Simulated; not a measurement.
TePb (rock salt, Fm-3m) at seven volumes, DFT-HSE06 with PAW potentials, scaled uniformly. One row is withheld.

| V (Å³/atom) | P (GPa) | gap on the k-mesh (eV) |
|---|---|---|
| 31.499 | ? | ? |
| 32.538 | 2.99 | 1.02 |
| 33.576 | 1.37 | 1.10 |
| 34.615 | 0.00 | 1.18 |
| 35.653 | -1.17 | 1.25 |
| 36.692 | -2.16 | 1.31 |
| 37.730 | -3.00 | 1.36 |

Task: Fit the shown pressures and predict the withheld one.

Result: P = (3/2)B₀(x^(7/2) − x^(5/2))[1 + (3/4)(B′ − 4)(x − 1)] with x = (V₀/V)^(2/3). Least squares on the six rows gives V₀ = 34.613 Å³/atom, B₀ = 42.1 GPa, B′ = 4.45. At V = 31.499, x = 1.0649 and P = 4.90 GPa. The run itself gave 4.91 GPa.

Task: Do the same for the gap.

Result: A parabola in y = ln(V/V₀) gives E_g = 1.18 + (2.4)y + (-3)y² eV; at y = -0.0943 the fit, with its coefficients unrounded, gives 0.92 eV. The run gave 0.92 eV.

The cell was relaxed with HSE06 under the symmetry of its start. Spin–orbit coupling is left out wherever it is not named.

Potentials: the later of the program's two PAW sets.
